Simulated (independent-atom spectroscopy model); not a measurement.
Simulated ion backscattering from a thin film (Rutherford cross sections with L'Ecuyer screening, mean atomic weights, no energy loss or resonances); ideal resolution, and atoms about as light as the ion give no peak. Conditions: 2 MeV ⁷Li ions, scattering angle 170°.

Question: Which composition gives this spectrum?

```csv
energy (keV),relative intensity
1561,12.1
1741,100.0
```

In this model the signal per atom, relative to the largest, is 0.363 for the peak at 1561, 1.00 for the peak at 1741.

A. CdHg₂
B. Cd₃Hg
C. CdHg₃
D. Cd₂Hg

Answer: C. Assignments: 1561 Cd, 1741 Hg. Intensity over signal per atom gives Cd 12.1/0.363 ≈ 33, Hg 100.0/1.00 ≈ 100, in the ratio 1 : 3.
